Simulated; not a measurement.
Relaxed TlI (CsCl type):

```
CELL_PARAMETERS angstrom
      4.13681     0.00000     0.00000
      0.00000     4.13681     0.00000
      0.00000     0.00000     4.13681
ATOMIC_POSITIONS crystal
  Tl 0.00000 0.00000 0.00000
  I  0.50000 0.50000 0.50000
```

In this cell atom 2 (I, nearest neighbour Tl at 3.583 Å; its periodic images, 4.1 Å or more away, move with it) is moved by u·(0.707, 0.707, 0.000) + v·(0.000, 0.000, 1.000); the rest is frozen.

These are PBEsol (plane waves to 420 eV, PAW, scalar-relativistic) values and carry that method's errors. k mesh 7×7×7 (Γ-centred), Fermi-Dirac smearing 0.05 eV. Fu and Fv are the components of the force on the atom. Spin-orbit coupling is left out, though I and Tl are heavy. TlI was relaxed with its symmetry unable to fall.

| Fv (eV/Å) | u = -0.540 | u = -0.360 | u = -0.180 | u = 0.000 | u = 0.180 | u = 0.360 | u = 0.540 |
|---|---|---|---|---|---|---|---|
| v = -0.540 | [?] | [?] | 0.40 | 0.35 | 0.40 | [?] | [?] |
| v = -0.360 | 0.52 | 0.31 | 0.21 | 0.18 | 0.21 | 0.31 | 0.52 |
| v = -0.180 | 0.23 | 0.13 | 0.08 | 0.06 | 0.08 | 0.13 | 0.23 |
| v = 0.000 | 0.00 | 0.00 | 0.00 | 0.00 | 0.00 | 0.00 | 0.00 |
| v = 0.180 | -0.23 | -0.13 | -0.08 | -0.06 | -0.08 | -0.13 | -0.23 |
| v = 0.360 | -0.52 | -0.31 | -0.21 | -0.18 | -0.21 | -0.31 | -0.52 |
| v = 0.540 | [?] | [?] | -0.40 | -0.35 | -0.40 | [?] | [?] |

Question: What belongs in the gaps?

Answer: 
- v = -0.540, u = -0.540: 0.87
- v = -0.540, u = -0.360: 0.55
- v = -0.540, u = 0.360: 0.55
- v = -0.540, u = 0.540: 0.87
- v = 0.540, u = -0.540: -0.87
- v = 0.540, u = -0.360: -0.55
- v = 0.540, u = 0.360: -0.55
- v = 0.540, u = 0.540: -0.87

(A displaced cell: forces are minus the slopes of the energy, force constants its curvatures, and phonons follow from these.)
